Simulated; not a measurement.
Crystals of one structure type (rock salt) and one family of elements, relaxed and computed with DFT-LDA with PAW potentials.

```csv
crystal,V (Å³/atom),"highest Γ mode, no LO–TO term (cm⁻¹)"
MgO,8.99,408
CaO,13.04,290
BaO,20.06,?
CaSe,24.27,192
MgTe,24.97,161
BaS,30.83,151
BaTe,40.46,100
```

Problem. Fit a straight line to ln ω against ln V and predict the withheld value.

Solution. Least squares on the 6 shown rows: ln ω = -0.88 × ln V + (7.958), with a scatter of 7 %. For BaO this gives 204. The run itself gave 86, outside the scatter: the line misses something about this case.

Standing as an ambient phase not checked: MgTe, rock salt. All cells were relaxed under the symmetry of their starts (and spin orders); stability against distortions was not tested throughout. Scalar-relativistic: spin–orbit coupling is off unless named, which matters more the heavier the elements.

Potentials: the later of the program's two PAW sets.
